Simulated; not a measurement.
The relaxed structure here is a generated cell of Ru: the first start was made by placing the elements on the sites of a structure type, and the end was not matched to a known phase here, so it may be hypothetical. Known forms of Ru include space group No. 194.

The end point of a relaxation of Ru. Space group Pm-3m (No. 221), simple cubic type. All values below come from PBE (plane waves to 420 eV, PAW, scalar-relativistic).

```xyz
1
Lattice="2.5114 0.0000 0.0000 0.0000 2.5114 0.0000 0.0000 0.0000 2.5114" Properties=species:S:1:pos:R:3 pbc="T T T"
Ru     0.0000     0.0000     0.0000
```

```json
{
 "volume_per_atom": "15.84 Å³",
 "density": "10.60 g/cm³",
 "band_gap": "zero (metallic)",
 "Density of states at the Fermi level": "about 1.6 states/eV/atom (0.05 eV Fermi–Dirac broadening, 18×18×18 k-mesh)",
 "shortest_distances": "Ru–Ru 2.51 Å",
 "k-mesh": "18×18×18"
}
```

Band energies at high-symmetry points (eV from the Fermi level; labels of this space group; no spin-orbit coupling), from −5 eV up to 1.3 eV:

| point | energies |
|---|---|
| Γ | – |
| X | -4.58 -4.44 -1.00 -1.00 -0.26 |
| M | -3.60 -0.49 -0.49 |
| R | -4.71 -4.71 -4.71 |

No spin polarisation in the result.

The run could not lose the symmetry of its start, so the end can be a saddle point.
